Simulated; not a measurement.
# Structure relaxation, FeCo

The start is a relaxed FeCo cell, doubled along one cell vector, shaken by Gaussian noise of σ = 0.08 Å a coordinate. Cell shape, volume and atoms are optimised at zero target pressure with PBEsol (plane waves to 420 eV, PAW, scalar-relativistic). The first steps use a coarse 6×12×12 k-mesh.

Input geometry:
```
FeCo
1.0
    5.60026     0.00000     0.00000
    0.00000     2.80013     0.00000
    0.00000     0.00000     2.80013
Fe Co
2 2
Direct
  0.00504   0.04091   0.99899
  0.51112   0.96363   0.01211
  0.24317   0.50721   0.51990
  0.74603   0.46302   0.54279
```
Spin-polarised start, with parallel moments on Fe, Co.

### Question
How large is the pressure on the unrelaxed cell, and of which sign?

### Answer
+2.8 GPa (positive: the cell is compressed).

### Question
Does it find its way back to the structure it was made from?

### Answer
It returns to the parent structure, Pm-3m (No. 221).

### Question
How do the shortest distances between atoms change?

### Answer
The closest pairs of elements (up to four, under 3.6 Å), start → end: Co–Fe 2.27 → 2.42 Å; Fe–Fe 2.77 → 2.80 Å; Co–Co 2.79 → 2.80 Å.

Final values are on a 17×17×17 k-mesh of the relaxed cell. Spin state reached: ferromagnetic (net 2.22 μB/atom), from parallel starting moments; other spin orders were not run from this start.
